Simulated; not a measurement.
**Li started on a B site next to an As vacancy in zincblende BAs, 63 atoms, charge +1**

Level of theory: DFT, PBEsol, PAW, plane waves.

Command:

```sh
dft run in.yaml --threads 5 --pin off --max-ram 61750MiB --runs-dir r --events-out ev --progress --plain --backend cuda --devices 0, --max-vram 37GiB
```

The input less its lattice and atoms:

```yaml
crystal:
  symmetry: { detect: false }
kpoints:
  mp_grid: { grid: [1, 1, 1], shift: [0.25, 0.25, 0.25] }
hamiltonian:
  xc: pbesol
total_charge: 1
scf:
  occupations: { method: fermi_dirac, width: 0.01 }
relax:
  f_tol: 0.03
  max_steps: 80
  escape_saddle: false
  adjacent_minimum: "off"
output:
  forces: true
  eigenvalues: true
  populations: true
  charged_corrections: { epsilon: 9.8 }
```

Start:

```
B Li As
1.0
     9.53576    0.00000    0.00000
     0.00000    9.53576    0.00000
     0.00000    0.00000    9.53576
B Li As
31 1 31
Direct
  0.00100 0.99928 0.00158
  0.99830 0.99537 0.49682
  0.99983 0.50230 0.00140
  0.00168 0.49956 0.50133
  0.49673 0.00248 0.99915
  0.50172 0.00286 0.49769
  0.49774 0.50077 0.00094
  0.25060 0.24929 0.00169
  0.24911 0.25148 0.49813
  0.24846 0.75375 0.99965
  0.25056 0.75352 0.50021
  0.75027 0.25170 0.99922
  0.75184 0.25078 0.49551
  0.75568 0.74891 0.99796
  0.75330 0.74889 0.50068
  0.25073 0.99777 0.24649
  0.24645 0.99750 0.75249
  0.24782 0.50042 0.25027
  0.25083 0.50008 0.75011
  0.75427 0.99801 0.24917
  0.74893 0.00085 0.74555
  0.74740 0.49912 0.24791
  0.75118 0.49945 0.75207
  0.00303 0.24762 0.25161
  0.99942 0.24847 0.74824
  0.00083 0.75091 0.25050
  0.00198 0.74788 0.74752
  0.49943 0.24874 0.25196
  0.50197 0.24812 0.75134
  0.49751 0.75145 0.24918
  0.49567 0.74789 0.74859
  0.49823 0.50045 0.49588
  0.12782 0.12338 0.12575
  0.12614 0.12472 0.62065
  0.12702 0.62374 0.12397
  0.12620 0.62459 0.62455
  0.62226 0.12408 0.12615
  0.62439 0.12614 0.62642
  0.62298 0.62601 0.12370
  0.37363 0.37535 0.12712
  0.37136 0.37600 0.62421
  0.37375 0.87520 0.12260
  0.37307 0.87499 0.62613
  0.87611 0.37241 0.12593
  0.87282 0.37725 0.62674
  0.87675 0.87576 0.12576
  0.87792 0.87675 0.62591
  0.37295 0.12044 0.37564
  0.37406 0.12284 0.87302
  0.37546 0.62511 0.37717
  0.37646 0.62746 0.87607
  0.87415 0.12680 0.37640
  0.87500 0.12367 0.87626
  0.87422 0.62692 0.37687
  0.87786 0.62539 0.87425
  0.12428 0.37437 0.37276
  0.12667 0.37497 0.87327
  0.12313 0.87343 0.37353
  0.12396 0.87347 0.87392
  0.62451 0.37475 0.37576
  0.62264 0.37488 0.87704
  0.62313 0.87543 0.37121
  0.62633 0.87166 0.87262
```

Steps:

| step | energy less the first (eV) | largest force component (eV/Å) |
| --- | --- | --- |
| start | 0.000 | 2.057 |
| 1 | -1.386 | 1.590 |
| 2 | -1.997 | 1.143 |
| 3 | -2.325 | 0.778 |
| 4 | -2.548 | 0.523 |
| 5 | -2.666 | 0.186 |
| 6 | -2.687 | 0.031 |
| 7 | -2.688 | 0.011 |

A structure on the way, about -2.55 eV from the start:

```
B Li As
1.0
     9.53576    0.00000    0.00000
     0.00000    9.53576    0.00000
     0.00000    0.00000    9.53576
B Li As
31 1 31
Direct
  0.99971 0.99984 0.99898
  0.99880 0.99877 0.49768
  0.99875 0.50058 0.99806
  0.99966 0.49904 0.49870
  0.50013 0.99859 0.99793
  0.49894 0.99956 0.49867
  0.49902 0.49905 0.99984
  0.25078 0.25067 0.99941
  0.24904 0.24898 0.49694
  0.24975 0.74905 0.99871
  0.24521 0.75251 0.49566
  0.74896 0.25000 0.99881
  0.75243 0.24484 0.49650
  0.74863 0.74862 0.99988
  0.75552 0.75577 0.49610
  0.24876 0.99945 0.24855
  0.25013 0.99900 0.74889
  0.24967 0.50104 0.24997
  0.25018 0.50112 0.74589
  0.74958 0.99871 0.24876
  0.74962 0.99928 0.74952
  0.74786 0.49908 0.25079
  0.75394 0.49634 0.75244
  0.99947 0.24914 0.24898
  0.99906 0.25017 0.74890
  0.99862 0.74963 0.24868
  0.99965 0.74932 0.74939
  0.50017 0.24937 0.24970
  0.50095 0.24902 0.74677
  0.49810 0.74912 0.24972
  0.49635 0.75418 0.75255
  0.54950 0.54856 0.53923
  0.12450 0.12465 0.12385
  0.12279 0.12273 0.62341
  0.12410 0.62306 0.12432
  0.12343 0.62519 0.62325
  0.62311 0.12378 0.12390
  0.62539 0.12261 0.62363
  0.62308 0.62341 0.12604
  0.37506 0.37534 0.12625
  0.36881 0.36698 0.62699
  0.37357 0.87368 0.12420
  0.37555 0.87173 0.62085
  0.87347 0.37347 0.12455
  0.87183 0.37574 0.62098
  0.87381 0.87373 0.12381
  0.87385 0.87354 0.62602
  0.37433 0.12331 0.37323
  0.37344 0.12325 0.87447
  0.37066 0.62489 0.37896
  0.37746 0.62265 0.87160
  0.87554 0.12182 0.37361
  0.87373 0.12466 0.87412
  0.87232 0.62267 0.37646
  0.87263 0.62505 0.87286
  0.12386 0.37477 0.37346
  0.12371 0.37321 0.87421
  0.12217 0.87525 0.37363
  0.12458 0.87373 0.87417
  0.62554 0.36799 0.37822
  0.62252 0.37752 0.87152
  0.62245 0.87227 0.37612
  0.62528 0.87255 0.87287
```

End:

```xyz
63
Lattice="9.5358 0.0000 0.0000 0.0000 9.5358 0.0000 0.0000 0.0000 9.5358" Properties=species:S:1:pos:R:3 pbc="T T T"
B     9.5276    9.5275    9.5198
B     9.5268    9.5259    4.7450
B     9.5261    4.7711    9.5203
B     9.5293    4.7530    4.7508
B     4.7687    9.5253    9.5199
B     4.7534    9.5283    4.7506
B     4.7544    4.7539    9.5285
B     2.3861    2.3851    9.5273
B     2.3761    2.3750    4.7241
B     2.3771    7.1426    9.5201
B     2.3353    7.1669    4.7246
B     7.1425    2.3784    9.5214
B     7.1663    2.3314    4.7308
B     7.1310    7.1294    9.5332
B     7.2130    7.2147    4.7162
B     2.3660    9.5238    2.3653
B     2.3811    9.5263    7.1403
B     2.3852    4.7735    2.3880
B     2.3877    4.7741    7.1012
B     7.1491    9.5204    2.3673
B     7.1420    9.5241    7.1445
B     7.1179    4.7474    2.3966
B     7.1947    4.7205    7.1743
B     9.5249    2.3680    2.3683
B     9.5275    2.3814    7.1396
B     9.5203    7.1485    2.3666
B     9.5273    7.1387    7.1427
B     4.7677    2.3818    2.3860
B     4.7742    2.3772    7.1085
B     4.7415    7.1265    2.3891
B     4.7199    7.1984    7.1764
Li    5.4274    5.4315    5.3134
As    1.1814    1.1817    1.1745
As    1.1763    1.1752    5.9423
As    1.1880    5.9417    1.1877
As    1.1709    5.9577    5.9390
As    5.9421    1.1853    1.1858
As    5.9598    1.1640    5.9431
As    5.9332    5.9352    1.2029
As    3.5733    3.5749    1.2008
As    3.5279    3.5138    5.9460
As    3.5579    8.3255    1.1830
As    3.5705    8.3126    5.9152
As    8.3245    3.5574    1.1862
As    8.3125    3.5719    5.9163
As    8.3271    8.3263    1.1738
As    8.3322    8.3299    5.9669
As    3.5659    1.1715    3.5502
As    3.5579    1.1764    8.3336
As    3.5445    5.9339    3.6440
As    3.5953    5.9350    8.3048
As    8.3445    1.1592    3.5596
As    8.3295    1.1844    8.3299
As    8.3158    5.9324    3.5812
As    8.3192    5.9528    8.3238
As    1.1762    3.5686    3.5511
As    1.1806    3.5565    8.3313
As    1.1606    8.3426    3.5589
As    1.1842    8.3281    8.3294
As    5.9352    3.5257    3.6405
As    5.9344    3.5936    8.3048
As    5.9306    8.3159    3.5779
As    5.9554    8.3181    8.3251
```

The run converged.

Time: 46 s of wall time on one NVIDIA H100 with 5 processor threads, on a host shared with other runs; peak host memory 1.3 GiB.

**Question.** How much energy did the relaxation gain, and which atom moved most?

**Answer.** 2.69 eV in 7 steps, from a start with small random displacements; atom 32 (Li) moved 1.11 Å, the median atom 0.04 Å (drift of the whole cell removed).

The run had no spin, and a state with a moment may lie lower. The one k point has no symmetry partners, which can distort the end along one axis.
